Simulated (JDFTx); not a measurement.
VPt2(011) slab cut from bulk VPt2 (space group Immm, indices of the conventional cell, lattice of the Materials Project entry mp-12108, not re-optimised): 8 atoms in 8 planes, a 1x1 cell of 12.51 Å² (|a| = 2.722, |b| = 4.794 Å), 7.8 Å between the outermost planes, Pt outermost, slab composition V2Pt6, cell height 24.0 Å, 8×8×1 k mesh, Fermi smearing 0.01 Ha, no spin polarisation. Whether this polymorph is the ambient one wasn't checked. Neither spin polarisation nor a larger cell was tried.

Profiles through the double layer of this slab, charged, in CANDLE, water, 0.5 M KF; PBE, GBRV ultrasoft potentials, plane waves to 20/100 Ha, JDFTx (a modified build). z is the height above the outermost atoms, φ the plane-averaged electrostatic potential energy of an electron (zero in the bulk liquid), ρ_b the bound charge of solvent and ions, s the cavity shape function (0 in the solid, 1 in the liquid).

```csv
z (Å),n (e/Å³),s,φ (eV),ρ_b (10⁻³ e/Å³)
0.89,0.1760,0.00,-1.205,-0.08
1.34,0.0387,0.00,-0.984,-1.51
1.80,0.0090,0.02,-0.313,-6.78
2.26,0.0021,0.16,-0.084,-2.92
2.72,0.0005,0.43,-0.057,0.05
3.17,0.0001,0.72,-0.048,0.03
3.63,0.0000,0.94,-0.042,0.00
4.09,0.0000,1.00,-0.038,-0.01
4.54,0.0000,1.00,-0.034,-0.01
5.00,0.0000,1.00,-0.030,-0.01
5.46,0.0000,1.00,-0.027,-0.01
5.92,0.0000,1.00,-0.025,-0.01
6.37,0.0000,1.00,-0.022,-0.01
6.83,0.0000,1.00,-0.020,-0.01
7.29,0.0000,1.00,-0.018,-0.01
7.74,0.0000,1.00,-0.016,0.00
```

### Question
Is the electrode positively or negatively charged, and roughly by how much?

### Answer
Positively: σ = 8.3 μC/cm² per face. The liquid's bound charge is of the opposite sign overall, and far from the surface φ decays with the screening length (4.3 Å).
